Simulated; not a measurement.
The cell whose phonons are given is a generated cell of Sb: the first start was made by placing the elements on the sites of a structure type, and the end was not matched to a known phase here, so it may be hypothetical. Known forms of Sb include space group No. 166.

Phonons of a relaxed structure of Sb by density-functional perturbation theory (low response-accuracy setting, no LO–TO term) at Γ and zone-boundary points with q components 0 or ½ of the primitive reciprocal vectors. Method: PBEsol (plane waves to 420 eV, PAW, scalar-relativistic). Γ-centred k-mesh 12×12×8, Fermi–Dirac smearing 0.05 eV. The values are rounded to 5 cm⁻¹; in metals and narrow-gap cells they move by 10 % and more with mesh and smearing.

```
CELL_PARAMETERS angstrom
      5.07216     0.00000     0.00000
     -2.53608     4.39262     0.00000
      0.00000     0.00000     5.95750
ATOMIC_POSITIONS crystal
  Sb 0.00000 0.00000 0.25000
  Sb 0.00000 0.00000 0.75000
  Sb 0.33333 0.66667 0.25000
  Sb 0.66667 0.33333 0.75000
```

Space group P6₃/mmc (No. 194).

Problem. Is this structure dynamically stable at those wavevectors?

Solution. It is dynamically unstable: imaginary modes at Γ (65i cm⁻¹), M (½, 0, 0) (60i cm⁻¹), A (0, 0, ½) (55i cm⁻¹), L (½, 0, ½) (55i cm⁻¹).

Problem. Give the phonon wavenumbers.

Solution. 
| q | wavenumbers (cm⁻¹; i marks imaginary) |
|---|---|
| Γ | 65i, 55i, 20i (×2), 0 (×3), 120, 145 (×2), 160 (×2) |
| M (½, 0, 0) | 60i (×2), 35i, 30i, 15i, 90, 95, 100, 120 (×2), 125, 130 |
| A (0, 0, ½) | 55i (×2), 15i (×4), 110 (×2), 150 (×4) |
| L (½, 0, ½) | 55i (×2), 25i (×2), 90 (×2), 115 (×2), 120 (×2), 125 (×2) |

Problem. The atoms are displaced along the most unstable mode at Γ (largest move 0.15 Å) and cell and atoms are relaxed. What results?

Solution. The pattern moves Sb by 1.00 (largest amplitude of each element, relative to the largest of all) and lowers the symmetry to P-3m1 (No. 164) in a cell of 4 atoms. On relaxation it does not go back: it reaches P-3m1 (No. 164), 0.30 eV/atom below the parent; volume +5.2 %.

Space group P-3m1 (No. 164); a = 4.1871 Å, b = 4.1871 Å, c = 9.1997 Å, α = 90.00°, β = 90.00°, γ = 120.00°

```json
[
 {"atom": "Sb", "site": "2c", "symmetry": "3m.", "x": "0.0000", "y": "0.0000", "z": "0.2966"},
 {"atom": "Sb", "site": "2d", "symmetry": "3m.", "x": "0.3333", "y": "0.6667", "z": "0.1253"}
]
```

No spin polarisation in the result.
